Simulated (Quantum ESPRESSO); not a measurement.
```xyz
8
Lattice="0.0000 3.9481 4.0678 3.9481 0.0000 4.0678 3.9481 3.9481 0.0000" Properties=species:S:1:pos:R:3 pbc="T T T"
Mg     3.9481     3.9481     4.0678
Zr     0.0000     0.0000     0.0000
F      1.9971     3.9481     4.0678
F      5.8992     3.9481     4.0678
F      3.9481     1.9971     4.0678
F      3.9481     5.8992     4.0678
F      3.9481     3.9481     2.0254
F      3.9481     3.9481     6.1102
```
The cell was made here from a computed Materials Project entry: strained by +2 % along the cube axis and by -1 % across it, atoms relaxed (PBE without dispersion, pw.x of a modified build of Quantum ESPRESSO, symmetry kept). The parent is MgZrF6 in Fm-3m; whether this form has been observed was not checked. Stability against distortions was not tested. The run has no spin polarisation.

A lattice sum over point charges, one formal value an element (Mg +2, Zr +4, F -1), with no Sternheimer factor, costs far less than a self-consistent run. Taken along the main axis of each site's self-consistent tensor, it gives:

```tsv
site	V along that axis, point charges (a.u.)
Mg (atom 1)	0.008
Zr (atom 2)	0.002
F1 (atoms 3, 4, 5, 6)	0.195
F2 (atoms 7, 8)	0.178
```

**Question.** How do the values of PBE PAW (JTH datasets; density from pw.x of Quantum ESPRESSO, gradients reconstructed from it by a script) compare?

**Answer.** 
```
site  Vzz, PAW (a.u.)  PAW over point charges
----  ---------------  ----------------------
Mg              0.111                      14
Zr              0.227                       –
F1              0.537                     2.8
F2              0.594                     3.3
```
  Cores are frozen. Against all-electron runs on small test molecules, this scheme's |Vzz| missed by −6 to +4 % (−29 % in KF) on F. Mg, Zr had no test against all-electron runs.
